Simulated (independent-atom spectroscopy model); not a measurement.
NdSmFe₁₇: ion backscattering

Material: NdSmFe₁₇, density 7.84 g/cm³ (from a DFT-relaxed cell). Simulated ion backscattering from a thin film (Rutherford cross sections with L'Ecuyer screening, mean atomic weights, no energy loss or resonances); ideal resolution, and atoms about as light as the ion give no peak.

Conditions: 1 MeV ⁴He ions, scattering angle 150°.

```
energy (keV)  assignment  relative intensity  kinematic factor  cross section (b/sr)
         765          Fe               100.0            0.7649                  3.96
         902          Nd                31.1            0.9016                  20.9
         905          Sm                33.1            0.9054                  22.3
```

**Question.** How do the shares of the listed intensity compare with the atomic fractions?

**Answer.** Fe: 60.9 % of the intensity, 89.5 % of the atoms; Sm: 20.2 % of the intensity, 5.3 % of the atoms; Nd: 18.9 % of the intensity, 5.3 % of the atoms. The Rutherford cross section grows roughly as Z².
